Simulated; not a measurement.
BaTiNOF:
```cif
data_BaFNOTi
_chemical_formula_sum 'Ba1 Ti1 N1 F1 O1'
_space_group_name_H-M_alt 'Pmmm'
_space_group_IT_number 47
_space_group_name_Hall '-P 2 2'
_cell_length_a 3.98485
_cell_length_b 4.05446
_cell_length_c 4.15735
_cell_angle_alpha 90.000
_cell_angle_beta 90.000
_cell_angle_gamma 90.000
loop_
_atom_site_label
_atom_site_type_symbol
_atom_site_symmetry_multiplicity
_atom_site_Wyckoff_symbol
_atom_site_fract_x
_atom_site_fract_y
_atom_site_fract_z
_atom_site_occupancy
Ba1 Ba 1 h 0.50000 0.50000 0.50000 1
Ti1 Ti 1 a 0.00000 0.00000 0.00000 1
N1 N 1 b 0.50000 0.00000 0.00000 1
F1 F 1 c 0.00000 0.00000 0.50000 1
O1 O 1 e 0.00000 0.50000 0.00000 1
```

Relaxed at zero pressure with the unnamed program at the r²SCAN level (PAW).

**Question.** The volume is raised by 3 % and shape and atoms relax at that volume. What pressure results, and how do the axes share the change?

**Answer.** -4.1 GPa; a 0.7 %, b 1.0 %, c 1.3 %; the energy rises by 5 meV/atom.

**Question.** The gap sampled on the k-mesh is 0.39 eV before. And after?

**Answer.** 0.37 eV.

**Question.** Give the new structure.

**Answer.** 
Space group Pmmm (No. 47); a = 4.012 Å, b = 4.094 Å, c = 4.212 Å, α = 90.00°, β = 90.00°, γ = 90.00°

| atom | site | symmetry | x | y | z |
|---|---|---|---|---|---|
| Ba | 1h | mmm | 0.5000 | 0.5000 | 0.5000 |
| Ti | 1a | mmm | 0.0000 | 0.0000 | 0.0000 |
| N | 1b | mmm | 0.5000 | 0.0000 | 0.0000 |
| F | 1c | mmm | 0.0000 | 0.0000 | 0.5000 |
| O | 1e | mmm | 0.0000 | 0.5000 | 0.0000 |

The phase is kept; no other phase was compared at this pressure.

The start of the workflow was typed in or built on a structure type; neither database checked (COD, Materials Project) lists it. Its standing as an ambient phase is unchecked. The r²SCAN relaxation kept the symmetry of its start; its stability against distortions is not shown here. The workflow began spin-polarised and lost its moments. Spin–orbit coupling is left out wherever it is not named.

Potentials: the earlier of the program's two PAW sets. The files were generated under PBE; for other functionals the program regenerates the frozen cores, and for LDA and PBEsol the local potential too.
